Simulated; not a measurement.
LaCoN3:
Space group C2/m (No. 12); a = 10.4719 Å, b = 3.9726 Å, c = 7.3110 Å, α = 90.00°, β = 102.12°, γ = 90.00°

| atom | site | symmetry | x | y | z |
|---|---|---|---|---|---|
| La | 4i | m | 0.1661 | 0.0000 | 0.7967 |
| Co | 4i | m | 0.0393 | 0.5000 | 0.1547 |
| N | 4i | m | 0.3660 | 0.0000 | 0.0256 |
| N | 4i | m | 0.1050 | 0.5000 | 0.3807 |
| N | 4i | m | 0.3496 | 0.0000 | 0.4589 |
(The calculation used a cell of 10 atoms; values per cell refer to that cell.)

Relaxed at zero pressure with DFT-LDA with PAW potentials.

Q: The volume is raised by 9 % and shape and atoms relax at that volume. What pressure results, and how do the axes share the change?

A: -6.1 GPa; a 2.5 %, b 4.3 %, c 1.9 %; the energy rises by 28 meV/atom.

Q: The gap sampled on the k-mesh is 0.41 eV before. And after?

A: 0.45 eV.

Q: Give the new structure.

A: 
Space group C2/m (No. 12); a = 10.735 Å, b = 4.144 Å, c = 7.451 Å, α = 90.00°, β = 102.06°, γ = 90.00°

```tsv
atom	site	symmetry	x	y	z
La	4i	m	0.1669	0.0000	0.8063
Co	4i	m	0.0391	0.5000	0.1523
N	4i	m	0.3673	0.0000	0.0273
N	4i	m	0.1034	0.5000	0.3763
N	4i	m	0.3530	0.0000	0.4665
```

The phase is kept; no other phase was compared at this pressure.

The workflow started from a Materials Project entry (that database holds measured and hypothetical structures alike); the Crystallography Open Database copy checked does not list it. Whether it is the stable phase at ambient conditions was not checked. The LDA relaxation kept the symmetry of its start; whether a distortion lowers the energy is not shown. No spin polarisation was allowed. Spin–orbit coupling is left out wherever it is not named.

Potentials: the later of the program's two PAW sets.
